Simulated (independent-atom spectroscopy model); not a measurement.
## La₃Ir: electron backscattering and penetration

Material: La₃Ir, density 7.945 g/cm³ (from a DFT-relaxed cell). Simulated by single-scattering Monte Carlo in a thick homogeneous target (6000 tracks per energy, so values carry statistical noise): Dirac partial-wave elastic cross sections of free atoms and continuous slowing down by the Joy-Luo formula, without straggling or secondary electrons. Tracks are followed down to 3 % of the beam energy or 100 eV, whichever is larger.

Beam tilt 0° from the normal.

| beam (keV) | backscatter coefficient | mean exit energy / beam energy | depth holding 99 % of tracks (nm) | median deposition depth (nm) | radius holding 90 % of exits (nm) |
| --- | --- | --- | --- | --- | --- |
| 7 | 0.42 | 0.75 | 250 | 72 | 120 |
| 15 | 0.44 | 0.75 | 800 | 220 | 410 |
| 20 | 0.45 | 0.76 | 1300 | 360 | 640 |

Run: 1.2 s of CPU time on 1 thread of Intel(R) Xeon(R) Processor @ 2.60GHz (shared host), peak memory 0.87 GiB.
